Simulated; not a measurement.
**Polymorphs of WF5**

Theory: DFT PBE, scalar-relativistic, plane waves, PAW. Settings: cutoff 420 eV, Γ-centred meshes spaced at most about 0.3 Å⁻¹, and about 0.25 Å⁻¹ or finer for metals (2π included), Gaussian smearing. Spin is collinear in cells that carry moments; the others ran without spin or lost their moments.

The zero of energy is the elements' standard structures at the same level (F₂ as a molecule); no fitted shifts are applied.

All energies are static (0 K, no zero-point motion). Larger cells and other orderings weren't all tried, so the list isn't exhaustive. Weakly bound directions are ill-defined at this level, which has no dispersion term (P-1, I4/m, Pmm2, P6/mmm), and this can change margins and order among such cells. These runs have no spin–orbit coupling, which can matter for W. Kohn–Sham gaps at this level usually fall short of measured ones. In Pmm2 an odd number of electrons in the primitive cell allows no gap without spin; a larger cell or a magnetic state could open one. A magnetic state wasn't ruled out in cells without spin, among them Pmm2. The magnetic state reached may not be the lowest.

Invented guesses were relaxed alike, and ends that match in structure, energy and magnetic state were merged. ΔE counts from the first row. Coordination counts F atoms around W (those within 1.25 times the shortest such distance or 1.15 times the sum of covalent radii; a plus sign parts nearer from farther groups). The ends were matched against large subsets of the Crystallography Open Database and the Materials Project, so a missing match doesn't prove that a structure is unreported.

```tsv
#	reached from	type and space group	atoms	Å³/atom	coordination	ΔE (meV/atom)	gap on mesh (eV)	moments	in databases
1	a cell proposed by chemical analogy	P-1 (No. 2)	12	18.7	W 4+2	0	1.16	none	no match
2	a cell proposed by chemical analogy	I4/m (No. 87)	6	18.0	W 6	65	0.00	parallel, 0.4 μB	no match
3	random cell with space group Pmm2	Pmm2 (No. 25)	6	22.2	W 4	634	0.00	none	no match
4	Be5Au type (F-43m)	F-43m (No. 216)	6	9.2	W 16	2180	0.00	parallel, 1.1 μB	no match
5	CaCu5 type (P6/mmm)	P6/mmm (No. 191)	6	11.4	W 6	2255	0.00	parallel, 1.9 μB	no match
```

The lowest: Space group P-1 (No. 2), triclinic, a = 5.748 Å, b = 6.459 Å, c = 6.902 Å, α = 107.7°, β = 96.5°, γ = 108.9°. W has 4 F at 1.84–1.86 Å, 2 F at 2.10 Å and 1 W at 2.75 Å; F on its first site has 1 W at 1.86 Å; F on its second site is surrounded by 1 W at 1.86 Å; F on its third site is surrounded by 1 W at 1.84 Å; F on its fourth site has 1 W at 1.84 Å; 1 more site not described. Its energy over the elements is −2.564 eV/atom. A negative formation energy is needed for stability but isn't enough: competing phases decide. An observed structure of this formula, if there is one, may be missing.

Space group P-1 (No. 2). a = 5.748 Å, b = 6.459 Å, c = 6.902 Å, α = 107.72°, β = 96.48°, γ = 108.90°
| atom | site | symmetry | x | y | z |
| --- | --- | --- | --- | --- | --- |
| W | 2i | 1 | 0.9054 | 0.8139 | 0.8124 |
| F | 2i | 1 | 0.9928 | 0.7690 | 0.5556 |
| F | 2i | 1 | 0.6478 | 0.5195 | 0.7284 |
| F | 2i | 1 | 0.1407 | 0.7067 | 0.9052 |
| F | 2i | 1 | 0.6824 | 0.9452 | 0.7447 |
| F | 2i | 1 | 0.8019 | 0.8556 | 0.0999 |

The second: Space group I4/m (No. 87), tetragonal, a = 7.334 Å, c = 4.007 Å. W is surrounded by 4 F at 1.87 Å and 2 F at 2.00 Å; around F on a site of symmetry m lies 1 W at 1.87 Å; around F on a site of symmetry 4/m lie 2 W at 2.00 Å. Counting F atoms around W, the first has W 4+2 and the second has W 6. Cells relaxed within their symmetry can be saddle points. Some candidate types were left out of the draw beforehand, so a known form may be missing.
